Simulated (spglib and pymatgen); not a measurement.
# SiTe2: one structure

```
CELL_PARAMETERS angstrom
      3.80047     0.00000     0.00000
     -1.90024     3.29130     0.00000
      0.00000     0.00000     7.07909
ATOMIC_POSITIONS crystal
  Si 0.00000 0.00000 0.00000
  Te 0.33333 0.66667 0.77341
  Te 0.66667 0.33333 0.22659
```

Write the same structure as an XYZ file.


```xyz
3
Lattice="3.8005 0.0000 0.0000 -1.9002 3.2913 0.0000 0.0000 0.0000 7.0791" Properties=species:S:1:pos:R:3 pbc="T T T"
Si     0.0000     0.0000     0.0000
Te     0.0000     2.1942     5.4750
Te     1.9002     1.0971     1.6041
```

Structure: Materials Project mp-2755, relaxed with DFT. By spglib and pymatgen, symprec 0.01 Å.
